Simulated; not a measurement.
Is this Be2P stable against decomposition?

Theory: DFT PBE, scalar-relativistic, plane waves, PAW. Settings: cutoff 420 eV, Γ-centred meshes spaced at most about 0.3 Å⁻¹, and about 0.25 Å⁻¹ or finer for metals (2π included), Gaussian smearing. No spin polarisation.

The zero of energy is the elements' standard structures at the same level; no fitted shifts are applied. The references include black phosphorus.

These are static total energies at zero pressure. The reference form of P is held partly by dispersion forces, which this level lacks.

The competitors are the elements and 2 reference phases of this chemical system (from databases or known types: Be3P2, BeP2), relaxed at the same level; other known phases may be missing.

The candidate was reached from: a relaxed cell, shaken at random and relaxed again.

```
Be P
1.0
     1.71634    0.99093    7.41333
    -1.71634    0.99093    7.41333
     0.00000   -1.98186    7.41333
Be P
4 2
Direct
  0.13950 0.13950 0.13950
  0.95319 0.95319 0.95319
  0.86064 0.86064 0.86064
  0.04793 0.04793 0.04793
  0.76135 0.76135 0.76135
  0.57357 0.57357 0.57357
```

Task: Where does it stand against these competitors?

Result: Not stable. Its formation energy is 0.085 eV/atom. The lowest competing mixture at this composition is this:

| phase | space group | source | share of atoms | ΔE_f (eV/atom) |
| --- | --- | --- | --- | --- |
| Be | - | element | 0.1667 | 0.000 |
| Be3P2 | Ia-3 (No. 206) | Materials Project | 0.8333 | -0.251 |

The mixture lies at -0.209 eV/atom, and the candidate lies 0.29 eV/atom above it. The candidate matches no cell in the subsets of the Crystallography Open Database and the Materials Project at hand. A phase this far over the hull is unlikely to be made.
